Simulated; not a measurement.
## What DFT gives for Zr$_{3}$Se$_{4}$

```yaml
crystal:
  lattice:
    - [-3.87344, 3.87344, 3.87344]
    - [3.87344, -3.87344, 3.87344]
    - [3.87344, 3.87344, -3.87344]
  atoms:
    - { symbol: Zr, position: [0.25000, 0.62500, 0.37500] }
    - { symbol: Zr, position: [0.37500, 0.25000, 0.62500] }
    - { symbol: Zr, position: [0.75000, 0.87500, 0.12500] }
    - { symbol: Zr, position: [0.12500, 0.75000, 0.87500] }
    - { symbol: Zr, position: [0.62500, 0.37500, 0.25000] }
    - { symbol: Zr, position: [0.87500, 0.12500, 0.75000] }
    - { symbol: Se, position: [0.14780, 0.14780, 0.14780] }
    - { symbol: Se, position: [0.85220, 0.50000, 0.00000] }
    - { symbol: Se, position: [0.50000, 0.00000, 0.35220] }
    - { symbol: Se, position: [0.00000, 0.85220, 0.50000] }
    - { symbol: Se, position: [0.35220, 0.50000, 0.00000] }
    - { symbol: Se, position: [0.64780, 0.64780, 0.64780] }
    - { symbol: Se, position: [0.00000, 0.35220, 0.50000] }
    - { symbol: Se, position: [0.50000, 0.00000, 0.85220] }
```

Method: PBE, no spin polarisation; PAW, plane waves to 420 eV, 6×6×6 Γ-centred mesh, fermi-dirac occupations (width 0.1 eV), atoms fixed.

- Electronic structure: It is a metal, with about 6.2 states/eV a cell as the mean within 0.25 eV of the Fermi level, mostly Zr d (75 %) and Se p (14 %).
- Contacts: Zr–Se at 2.60 Å: least valence density 0.41 e/Å³ and ELF 0.26 there. Se–Se at 2.96 Å: least valence density 0.24 e/Å³ and ELF 0.20 there. Both are smooth PAW fields, read partly inside the augmentation spheres.
- Forces: The largest is on Se7 (and as large on other atoms): 0.55 eV/Å, components (0.32, 0.32, 0.32). It makes 127° with the line to a nearest neighbour, Zr6 at 2.60 Å.
- Charges: Bader charges in e: Zr +1.52, Se -1.14. In the mean Zr gives up most and Se takes most.
- Stress: The pressure is 31.6 GPa (compression positive), so with the atoms held at these fractions the cell would first expand.
- Formation energy: -0.73 eV an atom against the elements' usual phases (free molecules for gases, crystals otherwise, with no correction for O₂ or N₂), so it is bound against them; other compounds may still compete. Relaxing would lower it.

Origin: a known structure type with other elements, at an estimated volume, so it need not be a known compound. Caveats: many states at the Fermi level without spin polarisation, so a magnetic state may lie lower; atoms or cell far from equilibrium.

Cost: the run behind this (14 atoms in its input) needed 8.4 min on one thread (processor not recorded). The program was a development build.
